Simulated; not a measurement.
GaAs (space group P4/mmm)

```
GaAs
1.0
    2.67048     0.00000     0.00000
    0.00000     2.67420     0.00000
    0.00000     0.00000     5.34840
Ga As
1 1
Direct
  0.00000   0.00000   0.50000
  0.00000   0.00000   0.00000
```

This relaxed cell (volume V₀) is scaled evenly in all directions, its shape held. Symmetry pins the atoms to their sites.

The numbers are results of PBEsol (plane waves to 420 eV, PAW, scalar-relativistic), not measurements. k mesh 17×17×9 (Γ-centred), Fermi-Dirac smearing 0.05 eV. Energies are smeared free energies. Compression counts positive. With the shape held, the modulus is that of even scaling; a crystal free to change shape is softer. GaAs was relaxed with its symmetry unable to fall. The relaxation of GaAs began in Pmm2 and ended in this group. This structure of GaAs comes from the Materials Project and wasn't matched to a measured cell, so whether it has been observed is unchecked; the measured ambient cells at hand have space group No. 216. The zero of ΔE is the relaxed starting cell.

```json
[
 {"V (Å³/atom)": "16.042", "ΔE (eV/atom)": "0.157", "P (GPa)": "19.4"},
 {"V (Å³/atom)": "16.653", "ΔE (eV/atom)": "0.093", "P (GPa)": "14.0"},
 {"V (Å³/atom)": "17.264", "ΔE (eV/atom)": "0.049", "P (GPa)": "9.5"},
 {"V (Å³/atom)": "17.875", "ΔE (eV/atom)": "0.020", "P (GPa)": "5.7"},
 {"V (Å³/atom)": "18.486", "ΔE (eV/atom)": "0.005", "P (GPa)": "2.6"},
 {"V (Å³/atom)": "19.098", "ΔE (eV/atom)": "0.000", "P (GPa)": "0.0"},
 {"V (Å³/atom)": "19.709", "ΔE (eV/atom)": "0.004", "P (GPa)": "-2.2"},
 {"V (Å³/atom)": "20.320", "ΔE (eV/atom)": "0.016", "P (GPa)": "-4.0"},
 {"V (Å³/atom)": "20.931", "ΔE (eV/atom)": "0.035", "P (GPa)": "-5.6"},
 {"V (Å³/atom)": "21.542", "ΔE (eV/atom)": "0.059", "P (GPa)": "-6.8"},
 {"V (Å³/atom)": "22.153", "ΔE (eV/atom)": "0.087", "P (GPa)": "-7.8"}
]
```

Derived quantities:

The pressure at the smallest volume comes out as 19.4 GPa, the energy cost of the largest compression comes out as 157 meV/atom and the energy cost of the largest expansion comes out as 87 meV/atom. The bulk modulus at fixed cell shape B₀ (third-order Birch-Murnaghan fit) comes out as 74.5 GPa, the pressure derivative B₀′ (fit) is 4.6 and the equilibrium volume of the fit is 19.09 Å³/atom. The pressure for 5 % compression (fit) is 4.3 GPa.

(Under strain, the slope of the energy per volume gives the stress and its curvature an elastic modulus.)
